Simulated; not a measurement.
Here is the system:

AlN:
```xyz
2
Lattice="0.0000 2.0226 2.0226 2.0226 0.0000 2.0226 2.0226 2.0226 0.0000" Properties=species:S:1:pos:R:3 pbc="T T T"
Al     2.0226     2.0226     2.0226
N      0.0000     0.0000     0.0000
```

This is the PBEsol-relaxed structure.

All from plane-wave PAW PBEsol, unless another level is named. Estimate the Born charges (a third of the trace).

Al +2.97, N -2.97 e.

Next, the electronic dielectric constant ε∞ (DFPT)?

5.17.

Give the static dielectric constant ε0 (ions relaxed, cell fixed).

18.4.

Space group Fm-3m (rock salt). This is a known high-pressure phase of the composition, computed here at zero pressure and temperature. The cell was relaxed with PBEsol under the symmetry of its start; phonons on a q-mesh show no instability. The volume moved by -16 % from the start of the relaxation.

Potentials: the later of the program's two PAW sets.
